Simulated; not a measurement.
# How far is this Sn5As from the hull?

Theory: DFT PBE, scalar-relativistic, plane waves, PAW. All cells share a 420 eV cutoff and Γ-centred k meshes spaced about 0.3 Å⁻¹ or finer (0.25 for metals, 2π included). No spin polarisation.

Energies over the elements count from the elements' standard structures at the same level, with no fitted energy shifts. The references include grey tin.

All energies are static (0 K, no zero-point motion). In Sn4As3 R-3m an odd number of electrons in the primitive cell allows no gap without spin; a larger cell or a magnetic state could open one. The reference form of As is held partly by dispersion forces, which this level lacks.

The competitors are the elements and 4 reference phases of this chemical system (from databases or known types: Sn3As, Sn3As4, Sn4As3, SnAs), relaxed at the same level; other known phases may be missing.

The candidate was reached from: a cell proposed by chemical analogy.

```
Sn As
1.0
     4.73157    0.00000    0.00000
    -2.36578    4.09766    0.00000
     0.00000    0.00000   10.94022
Sn As
5 1
Direct
  0.66667 0.33333 0.67068
  0.66667 0.33333 0.93632
  0.00000 0.00000 0.24041
  0.33333 0.66667 0.32237
  0.33333 0.66667 0.58644
  0.00000 0.00000 0.99378
```

The lowest competing mixture at this composition:

```json
{"phase": "Sn", "space group": "-", "source": "element", "share of atoms": "0.6111", "ΔE_f (eV/atom)": "0.000"}
{"phase": "Sn4As3", "space group": "R-3m (No. 166)", "source": "COD", "share of atoms": "0.3889", "ΔE_f (eV/atom)": "-0.074"}
```

Problem. What are the hull's energy here, the candidate's formation energy and its margin?

Solution. The hull lies at -0.029 eV/atom, the weighted sum of the last column. The candidate has 0.028 eV/atom, which is 57 meV/atom above it. It is metastable at best. Phonons aren't part of this comparison.
